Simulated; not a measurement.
Total density of states per atom from PBE in a plane-wave PAW code, in 0.25 eV bins, energy from the Fermi level:

(E (eV), states/eV/atom): (-6.45, 0.00); (-6.20, 0.18); (-5.95, 0.20); (-5.70, 0.21); (-5.45, 0.21); (-5.20, 0.22); (-4.95, 0.23); (-4.70, 0.25); (-4.45, 0.28); (-4.20, 0.36); (-3.95, 1.89); (-3.70, 1.40); (-3.45, 1.01); (-3.20, 1.01); (-2.95, 0.83); (-2.70, 4.72); (-2.45, 4.88); (-2.20, 3.20); (-1.95, 3.51); (-1.70, 4.41); (-1.45, 9.12); (-1.20, 3.73); (-0.95, 0.98); (-0.70, 0.49); (-0.45, 0.28); (-0.20, 0.27); (0.05, 0.25); (0.30, 0.25); (0.55, 0.32); (0.80, 0.37); (1.05, 0.38); (1.30, 0.40); (1.55, 0.42); (1.80, 0.49); (2.05, 0.46); (2.30, 0.41); (2.55, 0.39); (2.80, 0.37); (3.05, 0.35); (3.30, 0.34); (3.55, 0.33); (3.80, 0.32); (4.05, 0.31); (4.30, 0.30); (4.55, 0.48)

### Question
Which of these materials gives this?
A. Co, flat triangular-type layer
B. Cu, flat triangular-type layer
C. Pd, flat triangular-type layer
D. Au, flat triangular-type layer

### Answer
B, Cu, flat triangular-type layer

Space group P6/mmm (flat triangular-type). The layer was typed in or built on a layer type; whether it exists free-standing was not checked. It is flat by the symmetry kept. The cell was relaxed with PBE under the symmetry of its start; whether a distortion lowers the energy is not shown. No spin polarisation was allowed.

Potentials: the later of the program's two PAW sets.
